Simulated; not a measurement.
Os:
```cif
data_Os2
_chemical_formula_sum 'Os2'
_space_group_name_H-M_alt 'P 1'
_space_group_IT_number 1
_cell_length_a 3.88985
_cell_length_b 3.88985
_cell_length_c 3.88985
_cell_angle_alpha 60.000
_cell_angle_beta 60.000
_cell_angle_gamma 60.000
loop_
_space_group_symop_operation_xyz
  'x, y, z'
loop_
_atom_site_label
_atom_site_type_symbol
_atom_site_fract_x
_atom_site_fract_y
_atom_site_fract_z
_atom_site_occupancy
Os1 Os 0.00000 0.00000 0.00000 1
Os2 Os 0.25000 0.25000 0.25000 1
```

Relaxed with PBEsol.

### Question
Which orbitals make up the states near the Fermi level at the PBEsol level (PAW)?

### Answer
Within 0.5 eV of the Fermi level: Os 5d 88 %, Os 6s 6 %, outside the projected shells 5 %. Projections are on Löwdin-orthogonalised atomic valence shells; empty p or d shells of many metals are not among them.

### Question
Tabulate the density of states.

### Answer
States/eV per cell of 2 atoms, in 0.25 eV bins, energy from the Fermi level.

```csv
E (eV),total,Os 5d,Os 6s,Os 5p
-7.85,0.00,0.00,0.00,0.00
-7.60,0.07,0.00,0.07,0.00
-7.35,0.13,0.00,0.12,0.00
-7.10,0.17,0.00,0.17,0.00
-6.85,0.21,0.01,0.20,0.00
-6.60,0.26,0.01,0.24,0.00
-6.35,0.30,0.02,0.28,0.00
-6.10,0.36,0.03,0.32,0.00
-5.85,0.44,0.05,0.37,0.01
-5.60,0.55,0.11,0.43,0.01
-5.35,1.83,1.28,0.53,0.01
-5.10,5.22,4.43,0.75,0.02
-4.85,4.00,3.63,0.34,0.02
-4.60,2.32,2.12,0.18,0.01
-4.35,3.97,3.23,0.71,0.01
-4.10,4.61,4.01,0.56,0.02
-3.85,6.86,6.37,0.43,0.03
-3.60,3.68,3.56,0.08,0.03
-3.35,2.41,2.25,0.12,0.02
-3.10,2.78,2.43,0.29,0.03
-2.85,3.11,2.75,0.29,0.03
-2.60,2.27,2.06,0.16,0.02
-2.35,1.98,1.75,0.17,0.02
-2.10,2.34,2.07,0.19,0.03
-1.85,1.85,1.62,0.13,0.02
-1.60,2.19,1.71,0.31,0.03
-1.35,1.88,1.46,0.26,0.02
-1.10,1.35,1.10,0.13,0.01
-0.85,1.24,1.14,0.03,0.01
-0.60,2.06,1.90,0.05,0.02
-0.35,2.04,1.86,0.07,0.02
-0.10,1.74,1.56,0.08,0.01
0.15,1.34,1.20,0.06,0.01
0.40,2.45,2.01,0.28,0.02
0.65,1.23,0.87,0.23,0.01
0.90,0.72,0.46,0.14,0.00
1.15,1.27,0.98,0.15,0.01
1.40,1.57,1.27,0.15,0.01
1.65,1.89,1.57,0.15,0.01
1.90,2.19,1.85,0.17,0.01
2.15,1.96,1.64,0.18,0.01
2.40,2.08,1.81,0.17,0.01
2.65,2.58,2.34,0.16,0.01
2.90,4.96,4.43,0.40,0.01
3.15,1.54,1.02,0.41,0.01
3.40,0.82,0.45,0.27,0.00
3.65,0.68,0.32,0.25,0.00
3.90,0.89,0.30,0.25,0.00
4.15,0.85,0.25,0.24,0.00
4.40,0.87,0.21,0.22,0.00
4.65,0.87,0.18,0.20,0.00
```

Space group Fd-3m (diamond). The start of the workflow was typed in or built on a structure type; neither database checked (COD, Materials Project) lists it. It is not the phase usual at ambient conditions (space group No. 194). Symmetry was held in the PBEsol relaxation; of distortions, only those at the zone centre were tested. No spin polarisation was allowed. Spin–orbit coupling is left out wherever it is not named.

Potentials: the earlier of the program's two PAW sets. The files were generated under PBE; for other functionals the program regenerates the frozen cores, and for LDA and PBEsol the local potential too.
